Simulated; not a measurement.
MoRu (rock salt), relaxed with PBEsol (plane waves, PAW): a = 5.043 Å, b = 5.043 Å, c = 5.043 Å, α = 90.00°, β = 90.00°, γ = 90.00°.

- ΔH_f (eV/atom) = 0.95
- B₀ by P(V) fit (GPa) = 236

Q: The same phase is relaxed and computed with PBE in the same code. What are the cell and these values now?

A: a = b = c = 5.1012 Å, α = β = γ = 90.00°.

ΔH_f (eV/atom): 0.88
B₀ by P(V) fit (GPa): 214

Typed or built starts, not in the databases checked: MoRu, rock salt. Unstable at this level: MoRu, rock salt with PBEsol. All cells were relaxed under the symmetry of their starts (and spin orders); stability against distortions was not tested throughout. Named crystals with no word on spin ran without spin polarisation. Scalar-relativistic: spin–orbit coupling is off unless named, which matters more the heavier the elements.

Potentials: the earlier of the program's two PAW sets. The files were generated under PBE; for other functionals the program regenerates the frozen cores, and for LDA and PBEsol the local potential too.

The program is a plane-wave DFT code.

Formation energies count from the lowest solids of the elements computed at the same level, not from gases.
